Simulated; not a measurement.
## FeTi$_{4}$S$_{8}$, first-principles data

FeTi$_{4}$S$_{8}$:
```yaml
crystal:
  lattice:
    - [6.64721, 0.00000, 0.00000]
    - [-3.32360, 5.75665, 0.00000]
    - [0.00000, 0.00000, 5.48586]
  atoms:
    - { symbol: S, position: [0.33122, 0.16561, 0.72949] }
    - { symbol: S, position: [0.33333, 0.66667, 0.74189] }
    - { symbol: S, position: [0.83439, 0.16561, 0.72949] }
    - { symbol: S, position: [0.83439, 0.66878, 0.72949] }
    - { symbol: Ti, position: [0.00000, 0.00000, 0.00000] }
    - { symbol: Ti, position: [0.00000, 0.50000, 0.00000] }
    - { symbol: Ti, position: [0.50000, 0.00000, 0.00000] }
    - { symbol: Ti, position: [0.50000, 0.50000, 0.00000] }
    - { symbol: S, position: [0.16561, 0.33122, 0.27051] }
    - { symbol: S, position: [0.16561, 0.83439, 0.27051] }
    - { symbol: S, position: [0.66667, 0.33333, 0.25811] }
    - { symbol: S, position: [0.66878, 0.83439, 0.27051] }
    - { symbol: Fe, position: [0.00000, 0.00000, 0.50000] }
```

Space group P-3m1 (No. 164); conventional cell a = 6.6472 Å, b = 6.6472 Å, c = 5.4859 Å, α = 90.00°, β = 90.00°, γ = 120.00°.

Method: PBE+D3(BJ) in a plane-wave PAW code. The cell and atoms are relaxed at this level. Other levels are named where they apply.

Cell and energy:

```
Item                                                           Value
-----------------------------------------------------  -------------
Volume per atom                                             16.15 Å³
Density                                                   3.99 g/cm³
Formation energy from the elements (no fitted shifts)  -1.30 eV/atom
```

Electronic structure:

```
Property                                                                     Value
------------------------------------  --------------------------------------------
Electronic character                                             metallic (no gap)
Density of states at the Fermi level  0.44 states/eV per atom (mean over ±0.08 eV)
```

Magnetism:

```
Item                                               Value
--------------  ----------------------------------------
Magnetic order  non-magnetic (starting moments vanished)
```

Mechanics:

```
Property                                                                                                     Value
--------------------------------------------  --------------------------------------------------------------------
Bulk modulus (Birch–Murnaghan fit)                                                                        83.1 GPa
Pressure derivative B′                                                                                         4.5
Elastic constants (relaxed ions, GPa)         C11 = 177, C12 = 35.7, C13 = 45.1, C14 = -6.2, C33 = 145, C44 = 69.5
Mechanical stability                                                        stable (all eigenvalues of C positive)
Hill bulk and shear moduli                                                                       83.3 and 66.2 GPa
Young's modulus                                                                                            157 GPa
Poisson's ratio                                                                                               0.19
Debye temperature from the elastic constants                                                                 529 K
```

Charges:

```
Quantity                                                 Value
-------------  -----------------------------------------------
Bader charges  S -0.91 to -0.90, Ti +1.63 to +1.64, Fe +0.71 e
```

The cell is a constructed one: a structure type filled with these elements; neither database checked (COD, Materials Project) lists it. COD files the formula under space group No. 12. Its standing as an ambient phase is unchecked. Symmetry was held in the PBE+D3(BJ) relaxation; whether a distortion lowers the energy is not shown. The workflow began spin-polarised and lost its moments. As this level gives no gap, shear constants depend on the k-mesh and smearing (Fermi–Dirac, 0.1 eV here). The references are the lowest solids computed at this level, not always the standard phases.

Potentials: the later of the program's two PAW sets.
